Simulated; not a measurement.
## Relaxation of Zn₂Pt₅Au

Level of theory: DFT PBE, scalar-relativistic, plane waves, PAW. (420 eV cutoff, 8×8×8 k-mesh, Gaussian smearing of 0.10 eV, no spin polarisation)

What was changed: 1 of 6 Pt sites taken by Au, cell and atoms relaxed.

Spin–orbit coupling is left out, which can shift energies with elements as heavy as these.

Command:

```bash
dft run input.yaml --threads 1 --pin off --max-ram 2560MiB --backend cpu --events-out ev --progress --plain --runs-dir out
```

Input:

```yaml
crystal:
  lattice:
    - [-3.9565316916, 3.9565316916, 0.0]
    - [0.0, 3.9565316916, -3.9565316916]
    - [-3.9565316916, 0.0, -3.9565316916]
  atoms:
    - { symbol: Zn, position: [0.5, 0.5, 0.5] }
    - { symbol: Zn, position: [0.0, 0.0, 0.0] }
    - { symbol: Pt, position: [0.0, 0.5, 0.0] }
    - { symbol: Pt, position: [0.5, 0.0, 0.5] }
    - { symbol: Pt, position: [0.5, 0.5, 0.0] }
    - { symbol: Pt, position: [0.0, 0.0, 0.5] }
    - { symbol: Pt, position: [0.5, 0.0, 0.0] }
    - { symbol: Au, position: [0.0, 0.5, 0.5] }
basis:
  ecutwfc: 420
kpoints:
  mp_grid: { grid: [8, 8, 8] }
hamiltonian:
  xc: pbe
scf:
  occupations: { method: gaussian, width: 0.1 }
output:
  forces: true
  stress: true
  eigenvalues: true
  write_density: true
  write_potential: true
  elf: true
  volumetric_format: npy
relax:
  adjacent_minimum: "off"
  f_tol: 0.015
  max_steps: 60
  cell: { stress_tol: 0.15 }
```

F is the free energy. Steps run on the plane waves of an earlier cell, but the last one, and at times one on the way, on a freshly chosen basis, so a repeated geometry can differ a little in energy.

Steps:

```csv
step,F − F(1) (eV),largest force component (eV/Å),V (Å³/atom),P (GPa)
1,0.0000,0.000,15.484,-0.38
2,-0.0042,0.000,15.410,0.54
3,-0.0044,0.000,15.478,-0.33
4,-0.0048,0.000,15.452,0.00
5,-0.0047,0.000,15.452,0.00
```

Relaxed structure:

```xyz
8
Lattice="-3.9737 3.9737 0.0000 0.0000 3.9737 -3.9144 -3.9737 0.0000 -3.9144" Properties=species:S:1:pos:R:3 pbc="T T T"
Zn   -3.9737    3.9737   -3.9144
Zn    0.0000    0.0000    0.0000
Pt    0.0000    1.9868   -1.9572
Pt   -3.9737    1.9868   -1.9572
Pt   -1.9868    3.9737   -1.9572
Pt   -1.9868    0.0000   -1.9572
Pt   -1.9868    1.9868    0.0000
Au   -1.9868    1.9868   -3.9144
```

Symmetry: I4/mmm, No. 139, tetragonal system. The conventional cell has a = 5.620 Å, b = 5.620 Å, c = 7.829 Å, α = 90.00°, β = 90.00°, γ = 90.00°. Zn (site symmetry mmm) is surrounded by 10 Pt at 2.79 to 2.81 Å and 2 Au at 2.81 Å. Around Pt (site symmetry 2/m) lie 4 Zn at 2.79 Å and 6 Pt at 2.79 to 2.81 Å and 2 Au at 2.79 Å. Pt (site symmetry 4/mmm) has 8 Pt at 2.79 Å and 4 Zn at 2.81 Å as nearest neighbours. Au (site symmetry 4/mmm) has 8 Pt at 2.79 Å and 4 Zn at 2.81 Å as nearest neighbours.

The run converged. The run took 3.5 min on 1 thread of Arm Neoverse V1, with other jobs on the host, peak memory 0.7 GiB.